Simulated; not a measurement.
NbP (I4_1md), relaxed and computed with several functionals (plane waves, PAW).

```csv
functional,a (Å),c (Å),V (Å³/atom),ΔH_f (eV/atom),B₀ by P(V) fit (GPa)
r²SCAN,3.340,11.451,15.97,-1.11,193
LDA,3.304,11.229,15.32,-1.12,208
PBE,3.347,11.427,16.00,-1.04,186
```

All cells were relaxed under the symmetry of their starts (and spin orders); stability against distortions was not tested throughout. Named crystals with no word on spin ran without spin polarisation. Spin–orbit coupling is left out wherever it is not named.

Potentials: the earlier of the program's two PAW sets. The files were generated under PBE; for other functionals the program regenerates the frozen cores, and for LDA and PBEsol the local potential too.

The program is a plane-wave DFT code.

Formation energies count from the lowest solids of the elements computed at the same level, not from gases.
